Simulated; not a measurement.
Al2O3 (corundum) was relaxed and computed twice (plane waves, PAW), once with PBE and once with r²SCAN.

```tsv
	run 1	run 2
cell	a = b = 4.758 Å, c = 12.992 Å, α = β = 90.00°, γ = 120.00°	a = 4.808 Å, b = 4.808 Å, c = 13.123 Å, α = 90.00°, β = 90.00°, γ = 120.00°
gap (eV)	7.15	5.86
ΔH_f (eV/atom)	-3.28	-2.96
```

Question: Which run used which functional?

Answer: Run 1 is r²SCAN, run 2 is PBE.

All cells were relaxed under the symmetry of their starts (and spin orders); stability against distortions was not tested throughout.

Potentials: the earlier of the program's two PAW sets.

The program is a plane-wave DFT code.

Formation energies count from the lowest solids of the elements computed at the same level, not from gases.
